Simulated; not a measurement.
This cell of LaNbO4 (space group I4_1/a) is off equilibrium:

```yaml
crystal:
  lattice:
    - [-2.66349, 2.66349, 5.65752]
    - [2.66349, -2.66349, 5.65752]
    - [2.66349, 2.66349, -5.65752]
  atoms:
    - { symbol: La, position: [0.00262, 0.00262, 0.00000] }
    - { symbol: La, position: [0.74738, 0.24738, 0.50000] }
    - { symbol: Nb, position: [0.49116, 0.49116, 0.00000] }
    - { symbol: Nb, position: [0.25884, 0.75884, 0.50000] }
    - { symbol: O, position: [0.64957, 0.58681, 0.42236] }
    - { symbol: O, position: [0.32366, 0.42719, 0.41980] }
    - { symbol: O, position: [0.16445, 0.22720, 0.57764] }
    - { symbol: O, position: [0.00739, 0.90386, 0.58020] }
    - { symbol: O, position: [0.10043, 0.66319, 0.07764] }
    - { symbol: O, position: [0.42634, 0.82281, 0.08020] }
    - { symbol: O, position: [0.58555, 0.02280, 0.92236] }
    - { symbol: O, position: [0.74261, 0.34614, 0.91980] }
```

All values below come from LDA (plane waves to 420 eV, PAW, scalar-relativistic). k mesh 7×7×7 (Γ-centred), Fermi-Dirac smearing 0.05 eV. Compression counts positive. LaNbO4 is run without spin polarisation. LaNbO4 was relaxed with its symmetry unable to fall. This is one of several known forms of LaNbO4; the measured ambient cells at hand have space group No. 15.

Task: Predict the force on every atom, in eV/Å.

Result: 
```
atom      Fx      Fy      Fz
----  ------  ------  ------
La1    0.000   0.000  -0.072
La2    0.000   0.000   0.072
Nb3    0.000   0.000   0.184
Nb4    0.000   0.000  -0.184
O5    -0.008  -0.021   0.026
O6     0.005   0.027  -0.013
O7     0.008   0.021   0.026
O8    -0.005  -0.027  -0.013
O9     0.008   0.021  -0.026
O10   -0.005  -0.027   0.013
O11   -0.008  -0.021  -0.026
O12    0.005   0.027   0.013
```

Task: What is the stress tensor (GPa)?

Result: 
```
  -1.61     1.86     0.00
   1.86     1.05     0.00
   0.00     0.00     0.16
```
The pressure, a third of the trace, is -0.13 GPa.

(A displaced cell: forces are minus the slopes of the energy, force constants its curvatures, and phonons follow from these.)
